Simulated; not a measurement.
Problem. Each is relaxed and computed with plane-wave PAW r²SCAN. Which is the only one with a gap?
A. GdSi2Ni2, I4/mmm (Gd on 2a, Si on 4e, Ni on 4d)
B. LaSi2Ru2, I4/mmm (La on 2a, Si on 4e, Ru on 4d)
C. SnF4, I4/mmm (Sn on 2a, F on 4e, F on 4c)
D. YSi2Ru2, I4/mmm (Y on 2a, Si on 4e, Ru on 4d)

Solution. C, SnF4, I4/mmm (Sn on 2a, F on 4e, F on 4c). SnF4: gap 4.20 eV (indirect); YSi2Ru2: metal; LaSi2Ru2: metal; GdSi2Ni2: metal. The 4f shell is in the valence, and the state reached may lie above the lowest one. Spin orders computed, not proven ground states: GdSi2Ni2, I4/mmm (Gd on 2a, Si on 4e, Ni on 4d) ferromagnetic. Standing as an ambient phase not checked: SnF4, I4/mmm (Sn on 2a, F on 4e, F on 4c); YSi2Ru2, I4/mmm (Y on 2a, Si on 4e, Ru on 4d); LaSi2Ru2, I4/mmm (La on 2a, Si on 4e, Ru on 4d); GdSi2Ni2, I4/mmm (Gd on 2a, Si on 4e, Ni on 4d). Weakly bound layers, chains or molecules computed without a dispersion correction, so cells and soft constants are ill determined: SnF4, I4/mmm (Sn on 2a, F on 4e, F on 4c). All cells were relaxed under the symmetry of their starts (and spin orders); stability against distortions was not tested throughout. Rows with no word on spin ran without spin polarisation. No Hubbard U is applied. Scalar-relativistic: spin–orbit coupling is off unless named, which matters more the heavier the elements.

Potentials: the later of the program's two PAW sets.
